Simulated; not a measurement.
The relaxed structure here is a generated cell of Se: the first start was made by placing the elements on the sites of a structure type, and the end was not matched to a known phase here, so it may be hypothetical. Known forms of Se include space group No. 152.

One stationary structure of Se. These are r2SCAN (plane waves to 500 eV, PAW, scalar-relativistic) values and carry that method's errors.

```cif
data_Se2
_chemical_formula_sum 'Se2'
_space_group_name_H-M_alt 'P 1'
_space_group_IT_number 1
_cell_length_a 4.44662
_cell_length_b 4.44662
_cell_length_c 4.44662
_cell_angle_alpha 60.000
_cell_angle_beta 60.000
_cell_angle_gamma 60.000
loop_
_space_group_symop_operation_xyz
  'x, y, z'
loop_
_atom_site_label
_atom_site_type_symbol
_atom_site_fract_x
_atom_site_fract_y
_atom_site_fract_z
_atom_site_occupancy
Se1 Se 0.75000 0.75000 0.75000 1
Se2 Se 0.50000 0.50000 0.50000 1
```

**Question.** Find the space group and the Wyckoff positions (tolerance 0.01 Å).

**Answer.** Space group Fd-3m, origin choice 1 (No. 227); a = 6.288 Å, b = 6.288 Å, c = 6.288 Å, α = 90.00°, β = 90.00°, γ = 90.00°

| atom | site | symmetry | x | y | z |
|---|---|---|---|---|---|
| Se | 8a | -43m | 0.0000 | 0.0000 | 0.0000 |

This is the diamond type.

**Question.** Give the shortest distances between elements (the closest pairs, up to four, under 3.6 Å).

**Answer.** Se–Se 2.72 Å.

- Volume per atom = 31.08 Å³
- Band gap = zero (metallic)
- Density of states at the Fermi level = about 0.89 states/eV/atom (0.05 eV Fermi–Dirac broadening, 13×13×13 k-mesh)

No spin polarisation in the result.

The run could not lose the symmetry of its start: the end is stationary, and may be a saddle point rather than a minimum.

All atoms sit on sites fixed by symmetry, so only the cell could relax.
